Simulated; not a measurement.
## MnSe (Fm-3m): couplings from the magnetic force theorem

Geometry: a structure as deposited in COD (the entry's cell lengths or inner coordinates differ somewhat from later room-temperature determinations), repeated to hold the magnetic orders; nothing is relaxed.

Settings: PBE, 7×7×5 k mesh, Fermi–Dirac smearing of 0.05 eV. PAW means the program on its default frozen-core files. Site moments are integrated in spheres about the atoms.

The run was typed so:

```yaml
crystal:
  lattice:
    - [0.0, -2.72, 2.72]
    - [0.0, 2.72, 2.72]
    - [-5.44, 0.0, 0.0]
  atoms:
    - { symbol: Mn, position: [0.0, 0.0, 0.0], spin: 4.3 }
    - { symbol: Mn, position: [0.5, 0.5, 0.5], spin: -4.3 }
    - { symbol: Se, position: [0.0, 0.0, 0.5] }
    - { symbol: Se, position: [0.5, 0.5, 0.0] }
magnetization:
  spin_polarized: true
kpoints:
  mp_grid: { grid: [7, 7, 5] }
scf:
  occupations: { method: fermi_dirac, width: 0.05 }
  lower_state_search: "off"
hamiltonian:
  xc: pbe
  pseudopotentials: { kind: paw }
output:
  eigenvalues: false
  eigenstates:
    nscf_kmesh: { grid: [7, 7, 5] }
    top_band: c52
    exchange_couplings: { magnetic: [{ species: Mn }] }
```

Command: `dft run input.yaml --threads 2 --pin off --max-ram 6144MiB --backend cpu --events-out ev --progress --plain --runs-dir out`

Site moments (μB): Mn1 4.27, Mn2 -4.27, Se3 -0.04, Se4 0.04. Cell moment 0.00 μB.

Couplings come from the force theorem (directions of the magnetic atoms constrained, all else relaxed) on a 7×7×5 mesh, with E = −Σ J e_i·e_j over ordered pairs of unit vectors, so positive J favours parallel moments.

| pair | count | J PAW (meV) |
| --- | --- | --- |
| Mn1–Mn at 3.85 Å, set 1 | 4 | -0.89 |
| Mn1–Mn at 3.85 Å, set 2 | 8 | -1.91 |
| Mn1–Mn at 5.44 Å, set 1 | 4 | -13.32 |
| Mn1–Mn at 5.44 Å, set 2 | 2 | -17.62 |
| Mn1–Mn at 6.66 Å, set 1 | 8 | -0.31 |
| Mn1–Mn at 6.66 Å, set 2 | 16 | -0.26 |
| Mn1–Mn at 7.69 Å, set 1 | 4 | +0.04 |
| Mn1–Mn at 7.69 Å, set 2 | 8 | -0.55 |
| Mn1–Mn at 8.60 Å, set 1 | 8 | -0.31 |
| Mn1–Mn at 8.60 Å, set 2 | 8 | -0.35 |
| Mn1–Mn at 8.60 Å, set 3 | 8 | -0.23 |
| Mn1–Mn at 9.42 Å | 8 | -0.05 |

Pairs at one distance with different couplings are listed as sets.

The program reports that this state isn't the lowest of its own couplings.

The couplings come from one mesh, and their convergence in k wasn't tested.


The runs typed with the search for lower states off end where their start leads. The magnetic state is the one that this cell and start allow. It needn't be the compound's measured order, which may need a larger cell or be absent.

Time and hardware: the run behind this (4 atoms in its input) took 1.7 min of wall time on 2 threads of Intel Xeon Platinum 8488C (Sapphire Rapids), with a peak memory of 1.8 GiB. The host was shared, and the program was a development build.
